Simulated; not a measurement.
The relaxed structure here is a generated cell of Hf: the first start was made by placing the elements on the sites of a structure type, and the end was not matched to a known phase here, so it may be hypothetical. Known forms of Hf include space group No. 194.

One stationary structure of Hf. Space group I-43d (No. 220), AFLOW prototype A_cI16_220_c (as in Li). The numbers are results of r2SCAN (plane waves to 500 eV, PAW, scalar-relativistic), not measurements.

```cif
data_Hf8
_chemical_formula_sum 'Hf8'
_space_group_name_H-M_alt 'P 1'
_space_group_IT_number 1
_cell_length_a 6.15370
_cell_length_b 6.15370
_cell_length_c 6.15370
_cell_angle_alpha 109.471
_cell_angle_beta 109.471
_cell_angle_gamma 109.471
loop_
_space_group_symop_operation_xyz
  'x, y, z'
loop_
_atom_site_label
_atom_site_type_symbol
_atom_site_fract_x
_atom_site_fract_y
_atom_site_fract_z
_atom_site_occupancy
Hf1 Hf 0.45421 0.45421 0.45421 1
Hf2 Hf 0.50000 0.00000 0.04579 1
Hf3 Hf 0.00000 0.04579 0.50000 1
Hf4 Hf 0.04579 0.50000 0.00000 1
Hf5 Hf 0.95421 0.95421 0.95421 1
Hf6 Hf 0.50000 0.00000 0.54579 1
Hf7 Hf 0.00000 0.54579 0.50000 1
Hf8 Hf 0.54579 0.50000 0.00000 1
```

```json
{
 "volume_per_atom": "22.42 Å³",
 "band_gap": "no gap (metallic)",
 "Density of states at the Fermi level": "about 1.4 states/eV/atom (0.05 eV Fermi–Dirac broadening, 9×9×9 k-mesh)",
 "shortest_distances": "Hf–Hf 3.08 Å",
 "k-mesh": "9×9×9"
}
```

Band energies at high-symmetry points (eV from the Fermi level; labels of this space group; no spin-orbit coupling), from −5 eV up to 4.0 eV:

```tsv
point	energies
Γ	-3.53 -3.53 -3.53 -3.49 -3.49 -3.49 -2.67 -2.67 -0.67 -0.67 -0.43 -0.30 -0.30 -0.30 0.53 0.53 0.53 0.58 1.12 1.12 1.71 1.71 1.71 3.65 3.65 3.65 3.78 3.78 3.78 3.90 3.90
H	-3.74 -3.74 -3.74 -3.74 -3.74 -3.74 -1.27 -1.27 -1.27 -1.27 -1.27 -1.27 0.02 0.02 0.02 0.02 0.02 0.02 1.47 1.47 1.61 1.61 1.61 1.61 1.69 1.69 1.69 1.69 1.69 1.69
N	-2.92 -2.92 -2.59 -2.59 -2.35 -2.35 -1.35 -1.35 -1.14 -1.14 -0.75 -0.75 -0.43 -0.43 0.23 0.23 0.58 0.58 0.86 0.86 1.76 1.76 1.82 1.82 3.00 3.00 3.43 3.43 3.64 3.64 3.88 3.88
P	-4.50 -4.50 -4.50 -4.50 -1.81 -1.81 -1.50 -1.50 -1.50 -1.50 -1.04 -1.04 -0.84 -0.84 -0.84 -0.84 -0.09 -0.09 0.38 0.38 0.38 0.38 0.42 0.42 3.07 3.07 3.34 3.34 3.55 3.55 3.55 3.55
```

No spin polarisation in the result.

The run could not lose the symmetry of its start, so the end can be a saddle point.
